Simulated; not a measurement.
CaF2 in space group Pnma (No. 62; Ca on 4c, F on 4c, F on 4c) at seven volumes, plane-wave PAW PBEsol, shape and atoms relaxed at each. One row is withheld.

```tsv
V (Å³/atom)	P (GPa)	gap on the k-mesh (eV)
11.093	?	?
11.459	5.79	8.07
11.824	2.59	7.93
12.190	0.00	7.71
12.556	-2.03	7.49
12.921	-3.56	7.29
13.287	-4.66	7.09
```

Fit the shown pressures and predict the withheld one.

Third-order Birch–Murnaghan: P = (3/2)B₀(x^(7/2) − x^(5/2))[1 + (3/4)(B′ − 4)(x − 1)] with x = (V₀/V)^(2/3). Least squares on the six rows gives V₀ = 12.188 Å³/atom, B₀ = 75.24 GPa, B′ = 7.39. At V = 11.093, x = 1.0648 and P = 9.96 GPa. The run itself gave 9.66 GPa.

Do the same for the gap.

A parabola in y = ln(V/V₀) gives E_g = 7.71 + (-6.6)y + (-8)y² eV; at y = -0.0941 that is 8.26 eV. The run gave 8.12 eV, so the parabola does not extrapolate well to this volume: the gap levels off under compression faster than it predicts. Whether the band edges move to other bands or k-points is not shown.

The workflow started from a Materials Project entry (that database holds measured and hypothetical structures alike); the Crystallography Open Database copy checked does not list it. It is not the phase usual at ambient conditions (space group No. 225). The PBEsol relaxation kept the symmetry of its start; whether a distortion lowers the energy is not shown.

Potentials: the earlier of the program's two PAW sets. The files were generated under PBE; for other functionals the program regenerates the frozen cores, and for LDA and PBEsol the local potential too.
